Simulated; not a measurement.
Cr2N:
```xyz
3
Lattice="2.8026 0.0000 0.0000 -1.4013 2.4271 0.0000 0.0000 0.0000 4.1754" Properties=species:S:1:pos:R:3 pbc="T T T"
N      0.0000     0.0000     0.0000
Cr     0.0000     1.6181     1.0301
Cr     1.4013     0.8090     3.1454
```

This is the PBEsol-relaxed structure.

### Question
All from the unnamed program at the PBEsol level (PAW), unless another level is named. Estimate the electronic character.

### Answer
metallic (no gap).

### Question
Predict the density of states at the Fermi level.

### Answer
1.2 states/eV per atom (mean over ±0.08 eV).

### Question
And the formation energy from the elements (no fitted shifts)?

### Answer
-0.38 eV/atom.

Space group P-3m1 (anti-CdI2 type). A made-up cell: these elements were put on the sites of a structure type; neither database checked (COD, Materials Project) lists it. COD files the formula under space group No. 162, so this cell is another polymorph or a model. Its standing as an ambient phase is unchecked. The cell was relaxed with PBEsol under the symmetry of its start; of distortions, only those at the zone centre were tested. The workflow began spin-polarised and lost its moments. The references are the lowest solids computed at this level, not always the standard phases (solids in place of the gases).

Potentials: the earlier of the program's two PAW sets. The files were generated under PBE; for other functionals the program regenerates the frozen cores, and for LDA and PBEsol the local potential too.
